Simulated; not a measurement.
Q: Write an input for a single-point calculation of AcHg with LDA (scalar-relativistic), a cutoff of 600 eV (density cutoff 5 times that), a Γ-centred 8×8×8 mesh and Gaussian smearing of 0.05 eV, without spin polarisation. Forces, stress and eigenvalues are wanted. The structure:
```
Ac Hg
1.0
     0.0000000000    4.0965467651    4.0965467651
     4.0965467651    0.0000000000    4.0965467651
     4.0965467651    4.0965467651    0.0000000000
Ac Hg
2 2
Direct
  0.7500000000 0.7500000000 0.7500000000
  0.5000000000 0.5000000000 0.5000000000
  0.0000000000 0.0000000000 0.0000000000
  0.2500000000 0.2500000000 0.2500000000
```

A: 
```yaml
crystal:
  lattice:
    - [0.0, 4.0965467651, 4.0965467651]
    - [4.0965467651, 0.0, 4.0965467651]
    - [4.0965467651, 4.0965467651, 0.0]
  atoms:
    - { symbol: Ac, position: [0.75, 0.75, 0.75] }
    - { symbol: Ac, position: [0.5, 0.5, 0.5] }
    - { symbol: Hg, position: [0.0, 0.0, 0.0] }
    - { symbol: Hg, position: [0.25, 0.25, 0.25] }
basis:
  ecutwfc: 600
  ecutrho_ratio: 5
kpoints:
  mp_grid: { grid: [8, 8, 8] }
hamiltonian:
  xc: lda
scf:
  occupations: { method: gaussian, width: 0.05 }
output:
  forces: true
  stress: true
  eigenvalues: true
```

Run as written, it has 82 valence electrons, 4621 plane waves at Γ, 48 symmetry operations and 29 irreducible k-points; it took 10 SCF iterations in all. It took about 50 core-seconds on a shared host.

The cell came from substitution into a structure type; no database entry of this phase was matched, which doesn't show that none exists.
